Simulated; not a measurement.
BeSnN$_{2}$ (R-3m) was relaxed and computed twice (plane waves, PAW), once with PBE and once with r²SCAN.

```tsv
	run 1	run 2
cell	a = b = 3.293 Å, c = 15.721 Å, α = β = 90.00°, γ = 120.00°	a = 3.3302 Å, b = 3.3302 Å, c = 15.8291 Å, α = 90.00°, β = 90.00°, γ = 120.00°
gap (eV)	1.81	1.23
ΔH_f (eV/atom)	-0.24	-0.08
B₀ by P(V) fit (GPa)	159	140
electron conductivity mass (mₑ)	0.21	0.20
```

Question: Which run used which functional?

Answer: Run 1 is r²SCAN, run 2 is PBE.

Typed or built starts, not in the databases checked: BeSnN2, R-3m (Sn on 3b, Be on 3a, N on 6c). All cells were relaxed under the symmetry of their starts (and spin orders); stability against distortions was not tested throughout. Scalar-relativistic: spin–orbit coupling is off unless named, which matters more the heavier the elements.

Potentials: the earlier of the program's two PAW sets. The files were generated under PBE; for other functionals the program regenerates the frozen cores, and for LDA and PBEsol the local potential too.

The program is a plane-wave DFT code.

Formation energies count from the lowest solids of the elements computed at the same level, not from gases.
